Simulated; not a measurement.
Relaxed-ion elastic tensor of Al2ZnO4 (spinel, space group No. 227) in GPa (Voigt order), the unnamed program at the LDA level (PAW); density 4.75 g/cm³, 9.16 Å³ per atom.

```csv
,1,2,3,4,5,6
1,314,170,170,0.0,0.0,0.0
2,170,314,170,0.0,0.0,0.0
3,170,170,314,0.0,0.0,0.0
4,0.0,0.0,0.0,147,0.0,0.0
5,0.0,0.0,0.0,0.0,147,0.0
6,0.0,0.0,0.0,0.0,0.0,147
```

Problem. Is the crystal mechanically stable?

Solution. Yes: the smallest eigenvalue of C is 145 GPa.

Problem. Work out the Voigt, Reuss and Hill averages.

Solution. K_V = 218, K_R = 218, K_H = 218; G_V = 117, G_R = 104, G_H = 111 GPa.

Problem. Give Young's modulus, Poisson's ratio, Pugh's ratio and the universal anisotropy index.

Solution. E = 9KG/(3K + G) = 284 GPa; ν = 0.28; K/G = 1.97 (ductile by the Pugh limit of 1.75); A_U = 5G_V/G_R + K_V/K_R − 6 = 0.63.

Problem. Estimate the sound speeds and the Debye temperature.

Solution. v_l = √((K + 4G/3)/ρ) = 8770 m/s, v_t = √(G/ρ) = 4830 m/s, mean 5380 m/s; Θ = (h/k)(3n/4πV)^(1/3) v_m = 766 K.

Problem. Give the Zener ratio and Young's modulus along [100], [110] and [111].

Solution. A = 2C44/(C11 − C12) = 2.04; 1/E = S11 − 2(S11 − S12 − S44/2)Γ with Γ = 0, 1/4, 1/3 gives 195, 297, 360 GPa.

Problem. Solve the Christoffel equation for the three sound speeds along [100], [110], [111].

Solution. Eigenvalues of C_ijkl n_j n_l equal ρv². In km/s, slowest first: [100] 5.57, 5.57, 8.14; [110] 3.90, 5.57, 9.05; [111] 4.53, 4.53, 9.34.

Space group Fd-3m (spinel). Symmetry was held in the LDA relaxation; phonons on a q-mesh show no instability.

Potentials: the later of the program's two PAW sets.
